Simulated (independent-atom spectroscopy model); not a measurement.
## IrO₂: photoelectron survey

Material: IrO₂, density 11.66 g/cm³ (nominal value). Simulated without chemical shifts from Dirac-Slater cross sections, dipole angular factors and TPP-2M paths; analyser transmission is flat. The TPP-2M gap parameter is set to 0, which shortens the paths if the solid is an insulator. Listed are full shells bound by more than 14 eV, with kinetic energy above 150 eV and area above 1 % of the strongest (a doublet is listed only if both partners pass the cuts on binding and kinetic energy, and then whole if its stronger partner passes 1 %); Auger lines and the 2s levels of N, O and F are left out, and shallow levels are bands in real solids.

Conditions: photon energy 1253.6 eV, 54.7° between source and analyser.

```csv
binding energy (eV),assignment,relative intensity
48.0,Ir 5p3/2,10.1
60.8,Ir 4f7/2,100.0
63.0,Ir 5p1/2,4.1
63.8,Ir 4f5/2,78.3
95.2,Ir 5s,4.3
296.3,Ir 4d5/2,95.4
311.9,Ir 4d3/2,64.0
495.8,Ir 4p3/2,40.0
532.0,O 1s,49.7
577.8,Ir 4p1/2,13.0
691.1,Ir 4s,10.8
```
